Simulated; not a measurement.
SnS (space group Cmcm)

```
SnS
1.0
    2.03093    -5.78377     0.00000
    2.03093     5.78377     0.00000
    0.00000     0.00000     4.06318
Sn S
2 2
Direct
  0.87493   0.12507   0.25000
  0.12507   0.87493   0.75000
  0.65240   0.34760   0.25000
  0.34760   0.65240   0.75000
```

Equation-of-state scan: isotropic scaling of the cell above, V₀ being its volume. The atoms relax within the cell's symmetry.

Level of theory: r2SCAN+rVV10 (plane waves to 500 eV, PAW, scalar-relativistic). k mesh 9×9×8 (Γ-centred), Fermi-Dirac smearing 0.05 eV. E stands for the smeared free energy. Compression counts positive. With the shape held, the modulus is that of even scaling; a crystal free to change shape is softer. SnS was relaxed with its symmetry unable to fall. This is one of several known forms of SnS; the measured ambient cells at hand have space group No. 62. ΔE is measured from the relaxed starting cell.

```csv
V (Å³/atom),ΔE (meV/atom)
22.432,12.8
22.719,withheld
23.005,4.4
23.291,1.9
23.578,0.5
23.864,0.0
24.150,0.4
24.437,1.7
24.723,3.7
25.009,6.4
25.296,9.8
```

Fit a third-order Birch-Murnaghan form (E₀, V₀, B₀, B₀′ free) to the given rows and predict ΔE at V = 22.719.

Least squares on the 10 given rows: ΔE = E₀ + (9V₀B₀/16)·y²·[2 + (B₀′ − 4)y], y = (V₀/V)^(2/3) − 1, with V₀ = 23.869 Å³/atom, B₀ = 41.57 GPa (160.2 GPa = 1 eV/Å³; the term in eV is multiplied by 1000), B₀′ = 5.36, E₀ = 0.01 meV/atom; root-mean-square residual 0.02 meV/atom. At 22.719 the fit gives 8.0 meV/atom; the calculation gives 8.0 meV/atom, the same to the digits shown. For the pressure the fit gives 2.34 GPa against the computed 2.35 GPa.

(Under strain, the slope of the energy per volume gives the stress and its curvature an elastic modulus.)
